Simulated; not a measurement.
NaLiZnS2:
```xyz
5
Lattice="3.9436 0.0000 0.0000 -1.9718 3.4153 0.0000 0.0000 0.0000 6.7509" Properties=species:S:1:pos:R:3 pbc="T T T"
Na     0.0000     0.0000     0.1657
Li     0.0000     2.2769     2.4035
Zn     1.9718     1.1384     4.1382
S      0.0000     2.2769     4.9620
S      1.9718     1.1384     1.8324
```

Relaxed with r²SCAN.

Q: Give charges and volumes of the independent atoms from Bader basins, DFT-r²SCAN with PAW potentials.

A: 

```json
[
 {"atom": "Na1", "Bader charge (e)": "+0.86", "Bader volume (Å³)": "9.2"},
 {"atom": "Li2", "Bader charge (e)": "+0.87", "Bader volume (Å³)": "3.3"},
 {"atom": "Zn3", "Bader charge (e)": "+0.90", "Bader volume (Å³)": "13.8"},
 {"atom": "S4", "Bader charge (e)": "-1.18", "Bader volume (Å³)": "30.7"},
 {"atom": "S5", "Bader charge (e)": "-1.45", "Bader volume (Å³)": "34.0"}
]
```

Space group P3m1. The workflow started from a Materials Project entry (that database holds measured and hypothetical structures alike); the Crystallography Open Database copy checked does not list it. Its standing as an ambient phase is unchecked. Symmetry was held in the r²SCAN relaxation; whether a distortion lowers the energy is not shown.

Potentials: the later of the program's two PAW sets.
